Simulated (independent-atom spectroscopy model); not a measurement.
X-ray reflectivity of Sc / W / GaN

Model calculation of the specular X-ray reflectivity by Parratt recursion with Névot-Croce roughness and Henke factors; no beam divergence or background; θ is the grazing angle of incidence, not 2θ. Photon energy 8047.8 eV; layers from the top.

```
layer  density (g/cm³)  thickness (nm)  roughness of its top (nm)
   Sc             2.94             6.6                       0.98
    W            16.86            4.37                       0.97
  GaN             6.15       substrate                       0.94
```

```
θ (°)  log₁₀ R
  0.1    -0.02
 0.15    -0.04
  0.2    -0.05
 0.25    -0.07
  0.3    -0.10
 0.35    -0.20
  0.4    -0.36
 0.45    -0.55
  0.5    -0.73
 0.55    -0.87
  0.6    -1.00
 0.65    -1.14
  0.7    -1.33
 0.75    -1.56
  0.8    -1.84
 0.85    -2.19
  0.9    -2.58
 0.95    -3.01
    1    -3.45
 1.05    -3.89
  1.1    -4.40
 1.15    -5.10
  1.2    -4.88
 1.25    -4.42
  1.3    -4.20
 1.35    -4.13
  1.4    -4.15
 1.45    -4.25
  1.5    -4.41
 1.55    -4.62
  1.6    -4.86
 1.65    -5.10
  1.7    -5.32
 1.75    -5.52
  1.8    -5.72
 1.85    -5.96
  1.9    -6.26
 1.95    -6.66
    2    -7.20
 2.05    -7.99
  2.1    -8.39
 2.15    -8.02
  2.2    -7.90
 2.25    -7.94
  2.3    -8.06
 2.35    -8.22
  2.4    -8.37
 2.45    -8.50
  2.5    -8.63
 2.55    -8.78
  2.6    -8.97
```

The reflectivity stays below one half from 0.4° on. Away from its ends the grid shows 2 minima deeper than 0.02 in log₁₀ R, and log₁₀ R is -9.0 at 2.6°.
